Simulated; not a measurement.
A distorted cell of CdSiP$_{2}$ (chalcopyrite):

```xyz
8
Lattice="-2.8035 2.8035 5.1832 2.8035 -2.8035 5.1832 2.8035 2.8035 -5.1832" Properties=species:S:1:pos:R:3 pbc="T T T"
Cd     0.0000     2.8035     2.5916
Cd     0.0000     0.0000     0.0000
Si     2.8035     0.0000     2.5916
Si     0.0000     0.0000     5.1832
P      1.4018     1.6490    -1.2958
P      1.4018     1.1545     3.8874
P      3.9581     1.4018     1.2958
P     -1.1545     1.4018     6.4790
```

The numbers are results of PBE (plane waves to 420 eV, PAW, scalar-relativistic), not measurements. k mesh 8×8×8 (Γ-centred), Fermi-Dirac smearing 0.05 eV. The energy includes the smearing's −TS. Stress and pressure are positive under compression. CdSiP2 was relaxed with its symmetry unable to fall. Relaxed CdSiP2 has the space group of a phase filed in the COD or a table of measured cells, and wasn't matched to it further.

Task: Give the stress tensor in GPa and the pressure.

Result: 
```
    5.4      0.0      0.0
    0.0      5.4      0.0
    0.0      0.0      5.2
```
The pressure, a third of the trace, is 5.3 GPa.

Task: It is the relaxed cell scaled evenly to V/V₀ = 0.940, atoms relaxed where free. What is its energy relative to the relaxed cell?

Result: 20.3 meV/atom.

(Under strain, the slope of the energy per volume gives the stress and its curvature an elastic modulus.)
